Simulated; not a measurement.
A relaxation computed with an electronic-structure code, from input to last step.

```yaml
crystal:
  lattice:
    - [3.7691252157, 0.0, 0.0]
    - [0.0, 2.1567111088, 3.7355265217]
    - [0.0, -2.1567111088, 3.7355265217]
  atoms:
    - { symbol: Ca, position: [0.0, 0.9999859182, 0.9999859182] }
    - { symbol: Cu, position: [0.5, 0.3333125172, 0.3333125172] }
    - { symbol: Ge, position: [0.5, 0.6666520646, 0.6666520646] }
basis:
  ecutwfc: 420
kpoints:
  mp_grid: { grid: [12, 12, 12] }
hamiltonian:
  xc: pbe
  dispersion: d3bj
scf:
  occupations: { method: gaussian, width: 0.1 }
output:
  forces: true
  stress: true
  eigenvalues: true
relax:
  adjacent_minimum: "off"
  f_tol: 0.005
  max_steps: 50
  cell: { stress_tol: 0.05 }
```

```bash
dft run input.yaml --threads 1 --pin off --max-ram 2560MiB --backend cpu --events-out ev --progress --plain --runs-dir out
```

Theory: DFT PBE+D3(BJ), scalar-relativistic, plane waves, PAW.

Of 6 frames 6 are shown, positions in Å and forces in eV/Å; the SCF threshold varies from step to step. Steps run on the plane waves of an earlier cell, with a Pulay correction in the pressure. The basis is chosen afresh for the last frame, the zero of the energies, and at times for earlier ones too; energy and pressure step there, also at an unchanged geometry.

```xyz
3
Lattice="3.7691 0.0000 0.0000 0.0000 2.1567 3.7355 0.0000 -2.1567 3.7355" Properties=species:S:1:pos:R:3:forces:R:3 pbc="T T T" step=1 free_energy_over_end_meV_per_atom=13.11 pressure_GPa=-3.05
Ca    0.0000    0.0000    7.4709    0.0000    0.0000    0.0000
Cu    1.8846    0.0000    2.4902    0.0000    0.0000    0.0000
Ge    1.8846    0.0000    4.9806    0.0000    0.0000    0.0000
3
Lattice="3.6360 0.0000 0.0000 0.0000 2.1345 3.6970 0.0000 -2.1345 3.6970" Properties=species:S:1:pos:R:3:forces:R:3 pbc="T T T" step=2 free_energy_over_end_meV_per_atom=0.96 pressure_GPa=-0.01
Ca    0.0000    0.0000    7.3939    0.0000    0.0000    0.0000
Cu    1.8180    0.0000    2.4645    0.0000    0.0000    0.0000
Ge    1.8180    0.0000    4.9292    0.0000    0.0000    0.0000
3
Lattice="3.5973 0.0000 0.0000 0.0000 2.1378 3.7027 0.0000 -2.1378 3.7027" Properties=species:S:1:pos:R:3:forces:R:3 pbc="T T T" step=3 free_energy_over_end_meV_per_atom=0.27 pressure_GPa=0.25
Ca    0.0000    0.0000    7.4054    0.0000    0.0000    0.0000
Cu    1.7986    0.0000    2.4684    0.0000    0.0000    0.0000
Ge    1.7986    0.0000    4.9369    0.0000    0.0000    0.0000
3
Lattice="3.5410 0.0000 0.0000 0.0000 2.1485 3.7213 0.0000 -2.1485 3.7213" Properties=species:S:1:pos:R:3:forces:R:3 pbc="T T T" step=4 free_energy_over_end_meV_per_atom=-0.27 pressure_GPa=0.17
Ca    0.0000    0.0000    7.4425    0.0000    0.0000    0.0000
Cu    1.7705    0.0000    2.4807    0.0000    0.0000    0.0000
Ge    1.7705    0.0000    4.9616    0.0000    0.0000    0.0000
3
Lattice="3.5436 0.0000 0.0000 0.0000 2.1502 3.7243 0.0000 -2.1502 3.7243" Properties=species:S:1:pos:R:3:forces:R:3 pbc="T T T" step=5 free_energy_over_end_meV_per_atom=-0.28 pressure_GPa=0.00
Ca    0.0000    0.0000    7.4485    0.0000    0.0000    0.0000
Cu    1.7718    0.0000    2.4828    0.0000    0.0000    0.0000
Ge    1.7718    0.0000    4.9657    0.0000    0.0000    0.0000
3
Lattice="3.5436 0.0000 0.0000 0.0000 2.1502 3.7243 0.0000 -2.1502 3.7243" Properties=species:S:1:pos:R:3:forces:R:3 pbc="T T T" step=6 free_energy_over_end_meV_per_atom=0.00 pressure_GPa=0.00
Ca    0.0000    0.0000    7.4485    0.0000    0.0000    0.0000
Cu    1.7718    0.0000    2.4828    0.0000    0.0000    0.0000
Ge    1.7718    0.0000    4.9657    0.0000    0.0000    0.0000
```

It took 3.1 min on 1 thread of Arm Neoverse V1 (shared host), peak memory 0.51 GiB.